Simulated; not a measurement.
**Notes on CsCrCl3**

```yaml
crystal:
  lattice:
    - [3.52556, 6.13285, 0.00394]
    - [-3.56697, 6.15676, -0.04600]
    - [0.04284, -0.02083, 6.06517]
  atoms:
    - { symbol: Cs, position: [0.35414, 0.28855, 0.70848] }
    - { symbol: Cs, position: [0.65097, 0.69643, 0.25306] }
    - { symbol: Cr, position: [0.00404, 0.99710, 0.01279] }
    - { symbol: Cr, position: [0.05823, 0.00195, 0.47245] }
    - { symbol: Cl, position: [0.22162, 0.70113, 0.33344] }
    - { symbol: Cl, position: [0.39036, 0.76423, 0.80921] }
    - { symbol: Cl, position: [0.11450, 0.16666, 0.28273] }
    - { symbol: Cl, position: [0.86357, 0.27579, 0.75440] }
    - { symbol: Cl, position: [0.67828, 0.16653, 0.29907] }
    - { symbol: Cl, position: [0.87643, 0.81361, 0.73728] }
```

The numbers come from plane-wave PAW DFT: a composed functional ({exchange: r2scan, correlation: pbesol}), no spin polarisation, 500 eV, 3×3×3 (shifted by 0.5, 0.5, 0.5 steps) k points, cold occupations (width 0.0103 eV). Nothing was relaxed.

(1) How is the charge shared?

(2) Where is the largest force?

(3) Is the cell too large or too small?

(4) Is there a gap?

Origin: a strained cell with displaced atoms, so it need not be a known compound. Caveats: no spin polarisation, so a magnetic state may lie lower; the k mesh is coarse if the cell is a metal; atoms or cell far from equilibrium; the gap is not wide against the smearing.

Results:

(1) Bader charges in e: Cs +0.87, Cr +1.23 to +1.29, Cl -0.77 to -0.64. In the mean Cr gives up most and Cl takes most.

(2) The largest is on Cr4: 11.25 eV/Å, components (-2.01, -7.42, 8.22). It makes 156° with the line to a nearest neighbour, Cl7 at 1.83 Å, pointing away from it.

(3) The pressure is 4.0 GPa (compression positive), so with the atoms held at these fractions the cell would first expand; the forces are large, so a full relaxation may end otherwise. The principal stresses -2.1, 3.0, 11.2 GPa differ, so its shape would change too.

(4) Counting bands on this mesh leaves a gap of 0.08 eV, but it is narrow, so a finer mesh and a narrower smearing would have to settle it.

The run behind this (10 atoms in its input) took 4.1 min (wall time) on one thread (processor not recorded). The program was a development build.
